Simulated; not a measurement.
GeTe:
```
GeTe
1.0
    0.00000     3.00770     3.00770
    3.00770     0.00000     3.00770
    3.00770     3.00770     0.00000
Ge Te
1 1
Direct
  0.00000   0.00000   0.00000
  0.50000   0.50000   0.50000
```

PBE (plane waves, PAW) gives a gap of 0.38 eV without spin–orbit coupling, maximum at L, minimum at L.

Task: What happens when spin–orbit coupling is switched on?

Result: The gap drops by 0.14 eV, to 0.24 eV; maximum at L, minimum at L.

Task: Give the electron effective mass with spin–orbit coupling.

Result: 0.023, 0.023, 0.44 mₑ (principal values).

Task: Give the hole effective mass with spin–orbit coupling.

Result: 0.018, 0.018, 0.34 mₑ (principal values).

Task: Give the Z2 indices of the occupied bands with spin–orbit coupling.

Result: 0;(000).

Space group Fm-3m (rock salt). This is a known high-temperature phase of the composition, computed here at zero pressure and temperature. The cell was relaxed with PBE under the symmetry of its start. At this level the phase is dynamically unstable (imaginary phonons).

Potentials: the later of the program's two PAW sets.
